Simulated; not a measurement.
# AgI: computed property card

AgI:
```xyz
2
Lattice="0.0000 2.9927 2.9927 2.9927 0.0000 2.9927 2.9927 2.9927 0.0000" Properties=species:S:1:pos:R:3 pbc="T T T"
Ag     0.0000     0.0000     0.0000
I      2.9927     2.9927     2.9927
```

Space group Fm-3m (No. 225), rock salt; conventional cell a = b = c = 5.9855 Å, α = β = γ = 90.00°.

Method: PBEsol (plane waves, PAW). Geometry: relaxed at this level of theory. Other levels are named where they apply.

### Cell and energy

```yaml
volume_per_atom: 26.80 Å³
density: 7.27 g/cm³
Formation energy from the elements (no fitted shifts): -0.14 eV/atom
```

### Electronic structure

```yaml
band_gap: 0.38 eV (indirect)
valence_band_maximum: at L
conduction_band_minimum: at X (3 equivalent valleys)
smallest_direct_gap_on_the_standard_path: 2.47 eV
electron_effective_mass: 0.21, 0.21, 0.44 mₑ (principal values)
Electron effective mass with spin–orbit coupling: 0.21, 0.21, 0.44 mₑ (principal values)
Hole effective mass with spin–orbit coupling: 0.24, 0.24, 0.92 mₑ (principal values)
HSE06 gap on the PBEsol cell: 1.60 eV
Gap with spin–orbit coupling: 0.14 eV
```

### Mechanics

```yaml
Bulk modulus (Birch–Murnaghan fit): 469 kbar
Pressure derivative B′: 5.4
Elastic constants (relaxed ions, GPa): C11 = 74.0, C12 = 33.5, C44 = 10.9
mechanical_stability: stable (all eigenvalues of C positive)
hill_bulk_and_shear_moduli: 47.0 and 14.0 GPa
Young's modulus: 38.2 GPa
Poisson's ratio: 0.36
debye_temperature_from_the_elastic_constants: 155 K
```

### Dielectric response

```yaml
Electronic dielectric constant ε∞ (DFPT): 8.28
Static dielectric constant ε0 (ions relaxed, cell fixed): 17.9
Born charges (a third of the trace): Ag +1.65, I -1.65 e
```

### Phonons

```yaml
Highest zone-centre frequency (without LO–TO term): 2.01 THz
zone_centre_stability: no imaginary mode at Γ
dynamical_stability_on_the_path: unstable, down to 19i cm⁻¹
```

This is a known high-pressure phase of the composition, computed here at zero pressure and temperature. Symmetry was held in the PBEsol relaxation. No spin polarisation was allowed. The references are the lowest solids computed at this level, not always the standard phases. Spin–orbit coupling is left out wherever it is not named.

Potentials: the earlier of the program's two PAW sets. The files were generated under PBE; for other functionals the program regenerates the frozen cores, and for LDA and PBEsol the local potential too.
